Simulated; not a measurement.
LiF:
```cif
data_F4Li4
_chemical_formula_sum 'Li4 F4'
_space_group_name_H-M_alt 'F-43m'
_space_group_IT_number 216
_space_group_name_Hall 'F -4 2 3'
_cell_length_a 4.31014
_cell_length_b 4.31014
_cell_length_c 4.31014
_cell_angle_alpha 90.000
_cell_angle_beta 90.000
_cell_angle_gamma 90.000
loop_
_atom_site_label
_atom_site_type_symbol
_atom_site_symmetry_multiplicity
_atom_site_Wyckoff_symbol
_atom_site_fract_x
_atom_site_fract_y
_atom_site_fract_z
_atom_site_occupancy
Li1 Li 4 a 0.00000 0.00000 0.00000 1
F1 F 4 d 0.75000 0.75000 0.75000 1
```
(The calculation used a cell of 2 atoms; values per cell refer to that cell.)

This is the PBEsol-relaxed structure.

Q: All from PBEsol (plane waves, PAW), unless another level is named. Estimate the electronic dielectric constant ε∞ (DFPT).

A: 1.90.

Q: Next, the largest static χ(2) component?

A: 0.75 pm/V.

Q: What about the Born charges (a third of the trace)?

A: Li +0.98, F -0.98 e.

Q: Predict the static dielectric constant ε0 (ions relaxed, cell fixed).

A: 4.41.

The start of the workflow was typed in or built on a structure type; neither database checked (COD, Materials Project) lists it. It is not the phase usual at ambient conditions (space group No. 225). Symmetry was held in the PBEsol relaxation; phonons on a q-mesh show no instability.

Potentials: the earlier of the program's two PAW sets. The files were generated under PBE; for other functionals the program regenerates the frozen cores, and for LDA and PBEsol the local potential too.
